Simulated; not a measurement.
# Bi₂Te₃: Field gradients at the nuclei

The cell is a computed structure from the Materials Project (it need not be an observed phase), its atoms then relaxed with PBE in this cell.

```
Bi Te
1.0
     2.20907    1.27540   10.75243
    -2.20907    1.27540   10.75243
     0.00000   -2.55081   10.75243
Bi Te
2 3
Direct
  0.60262 0.60262 0.60262
  0.39738 0.39738 0.39738
  0.78444 0.78444 0.78444
  0.00000 0.00000 0.00000
  0.21556 0.21556 0.21556
```

Atom numbers follow the list; atoms alike are taken as one site, whose name carries the number of the first.

Method: Kohn–Sham DFT, r2SCAN, plane waves and PAW, scalar-relativistic, 500 eV cutoff, Γ-centred 9×9×9 k-points, Fermi–Dirac smearing 0.01 eV.

C_Q = eQV_zz/h, which is 24.18 MHz for Q = 1 b and V_zz = 10²¹ V/m²; η = (V_xx − V_yy)/V_zz.

209Bi: I = 9/2, Q = -516.0 mb. Q values from Pyykkö, Mol. Phys. 116, 1328 (2018).

Q: Give the quadrupolar parameters of the distinct sites.

A: 

```tsv
site	atoms (order as listed)	first shell	V_xx, V_yy, V_zz (10²¹ V/m²)	η	C_Q (MHz)
Bi	1, 2	6 Te at 3.08–3.28 Å	-1.32, -1.32, 2.64	0.00	-32.9
Te3	3, 5	3 Bi at 3.08 Å	2.10, 2.10, -4.19	0.00	–
Te4	4	6 Bi at 3.28 Å	-5.46, -5.46, 10.92	0.00	–
```

An axis of threefold or higher order runs through Bi, Te3 and Te4, so V_zz lies along it and η is zero.

Te has no stable isotope with a ground-state quadrupole moment in the table, so no C_Q is given.

Spin–orbit coupling is left out, which by the program's warning shifts gradients at and beside heavy atoms such as Bi by some per cent, and by up to a factor of two.

Cost: the run behind this (5 atoms in its input) took 4.2 min of wall time on one thread of Arm Neoverse N1, with a peak memory of 1.2 GiB. The command was `dft run input.yaml --threads 1 --pin off --max-ram 3072MiB --backend cpu --events-out ev --progress --plain --runs-dir out`. The host was shared, and the program was a development build.
